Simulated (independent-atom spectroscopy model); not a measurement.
## X-ray reflectivity of C / GaP / Si

Model calculation of the specular X-ray reflectivity by Parratt recursion with Névot-Croce roughness and Henke factors; no beam divergence or background; θ is the grazing angle of incidence, not 2θ. Photon energy 10000 eV; layers from the top.

```
layer  density (g/cm³)  thickness (nm)  roughness of its top (nm)
    C             2.09            15.3                       0.79
  GaP              4.1            3.74                       0.11
   Si             2.33       substrate                       0.66
```

(θ (°), log₁₀ R): (0.090, 0.00), (0.130, 0.00), (0.170, -0.01), (0.210, -1.23), (0.250, -1.80), (0.290, -1.41), (0.330, -1.65), (0.370, -2.36), (0.410, -3.22), (0.450, -2.45), (0.490, -2.36), (0.530, -2.64), (0.570, -3.34), (0.610, -3.92), (0.650, -3.31), (0.690, -3.23), (0.730, -3.47), (0.770, -4.10), (0.810, -5.93), (0.850, -4.57), (0.890, -4.30), (0.930, -4.32), (0.970, -4.49), (1.010, -4.82), (1.050, -5.54), (1.090, -5.51), (1.130, -4.85), (1.170, -4.64), (1.210, -4.69), (1.250, -4.93), (1.290, -5.18), (1.330, -5.07), (1.370, -4.92), (1.410, -4.92), (1.450, -5.07), (1.490, -5.28), (1.530, -5.38), (1.570, -5.35), (1.610, -5.34), (1.650, -5.42)

The reflectivity stays below one half from 0.21° on. Away from its ends the grid shows 7 minima deeper than 0.02 in log₁₀ R, and log₁₀ R is -5.4 at 1.65°.
